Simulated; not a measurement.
## BaFeO3 under compression: one row to predict

The structure comes from a generated guess, relaxed at this level; another structure or a mixture of phases may lie lower.

Level of theory: DFT PBE, scalar-relativistic, plane waves, PAW. Settings of the last relaxation (10-atom cell): 420 eV, 6×6×6 k points, Gaussian smearing of 0.10 eV, collinear spin.

```cif
data_structure
_symmetry_space_group_name_H-M 'P 1'
_symmetry_Int_Tables_number 1
_cell_length_a 5.7086
_cell_length_b 5.7086
_cell_length_c 4.8111
_cell_angle_alpha 90.000
_cell_angle_beta 90.000
_cell_angle_gamma 120.000
_cell_volume 135.78
loop_
_atom_site_label
_atom_site_type_symbol
_atom_site_fract_x
_atom_site_fract_y
_atom_site_fract_z
_atom_site_occupancy
Ba1 Ba 0.66667 0.33333 0.25000 1
Ba2 Ba 0.33333 0.66667 0.75000 1
Fe1 Fe 0.00000 0.00000 0.50000 1
Fe2 Fe 0.00000 0.00000 0.00000 1
O1 O 0.85219 0.70438 0.75000 1
O2 O 0.14781 0.85219 0.25000 1
O3 O 0.70438 0.85219 0.25000 1
O4 O 0.29562 0.14781 0.75000 1
O5 O 0.14781 0.29562 0.25000 1
O6 O 0.85219 0.14781 0.75000 1
```

The cell was set to several volumes, with shape and atoms relaxed at each where symmetry leaves them free. Pressure is positive in compression, and energies count from the lowest row. No row has a gap on its mesh.

| row | V (Å³/atom) | P (GPa) | ΔE (meV/atom) | largest moment (μB) |
| --- | --- | --- | --- | --- |
| 1 | 11.948 | 15.15 | 67.6 | 1.53 |
| 2 | 12.356 | 10.32 | 35.5 | 1.54 |
| 3 | 12.763 | ? | ? | ? |
| 4 | 13.170 | 2.86 | 3.4 | 1.57 |
| 5 | 13.578 | -0.01 | 0.0 | 1.58 |
| 6 | 13.985 | -2.40 | 3.2 | 1.59 |
| 7 | 14.392 | -4.42 | 12.1 | 1.60 |
| 8 | 14.936 | -6.61 | 31.0 | 1.61 |

Question: Find B = −V·ΔP/ΔV from rows 4 and 6 and from rows 1 and 2, and from the two its slope B′ and its value B0 at zero pressure.

Answer: Rows 4 and 6 give −(13.170 + 13.985)/2 × (-2.40 − (2.86))/(13.985 − 13.170) = 87.6 GPa at a mean pressure of 0.23 GPa. Rows 1 and 2 give −(11.948 + 12.356)/2 × (10.32 − (15.15))/(12.356 − 11.948) = 143.9 GPa at a mean pressure of 12.73 GPa. So B′ = (143.9 − 87.6)/(12.73 − (0.23)) = 4.50 and B0 = 87.6 − 4.50 × (0.23) = 86.6 GPa. A third-order Birch–Murnaghan fit to all the energies gives B0 = 87.2 GPa and B′ = 4.8.

Question: Estimate the pressure and energy of row 3.

Answer: From row 5, V0 = 13.578 × (1 + (-0.01)/86.6) = 13.576 Å³/atom. Murnaghan's form P = (B0/B′)·[(V0/V)^B′ − 1] gives (86.6/4.50) × [(13.576/12.763)^4.50 − 1] = 6.16 GPa; the computed pressure is 6.26 GPa, so the estimate is off by -0.10 GPa. The work of compression from row 4, with the mean of the two pressures, gives ΔE = 3.4 + (6.16 + 2.86)/2 × (13.170 − 12.763)/160.2 × 1000 = 14.9 meV/atom (1 eV/Å³ = 160.2 GPa); the computed value is 14.8 meV/atom. Its largest moment is 1.56 μB.

In such compounds of Fe a zero gap at this level may well be an artefact, since no Hubbard U is applied. The magnetic state reached may not be the lowest. All volumes keep the k mesh of the relaxed cell. A later test with randomly moved atoms came back to the same energy, though modes that don't fit the test's cell weren't probed.

Wall-clock times with 10 atoms in the input, where recorded: PBE fixed-volume relaxation (7 runs), 2 to 2.7 min each; PBE cell relaxation (2 runs), 76 s to 4.3 min each. They ran on one thread of Intel Xeon at 2.7 GHz. Launch command: `dft run input.yaml --threads 1 --pin off --max-ram 2560MiB --backend cpu --events-out ev --progress --plain --runs-dir out`. The times give a sense of scale, and aren't a controlled comparison. The hosts were shared, so the times are rough. The program was a development build.
